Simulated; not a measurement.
A starting guess for HfTe:

```xyz
2
Lattice="3.5436 0.0000 0.0000 0.0000 3.5436 0.0000 0.0000 0.0000 3.5436" Properties=species:S:1:pos:R:3 pbc="T T T"
Hf     0.0000     0.0000     0.0000
Te     1.7718     1.7718     1.7718
```

**Question.** What pressure does PBEsol (plane waves, PAW) find here?

**Answer.** -4.6 GPa.

**Question.** Cell and atoms are relaxed under the start's symmetry. What changes?

**Answer.** The volume shrinks by 4.2 % and the energy changes by -14 meV/atom; space group Pm-3m. Structure at the end of this first relaxation, on a coarse k-mesh:
```xyz
2
Lattice="3.4938 0.0000 0.0000 0.0000 3.4938 0.0000 0.0000 0.0000 3.4938" Properties=species:S:1:pos:R:3 pbc="T T T"
Hf     0.0000     0.0000     0.0000
Te     1.7469     1.7469     1.7469
```

A made-up cell: these elements were put on the sites of a structure type; neither database checked (COD, Materials Project) lists it. Its standing as an ambient phase is unchecked. The cell was relaxed with PBEsol under the symmetry of its start; whether a distortion lowers the energy is not shown. No spin polarisation was allowed. Scalar-relativistic: spin–orbit coupling is off unless named, which matters more the heavier the elements.

Potentials: the earlier of the program's two PAW sets. The files were generated under PBE; for other functionals the program regenerates the frozen cores, and for LDA and PBEsol the local potential too.
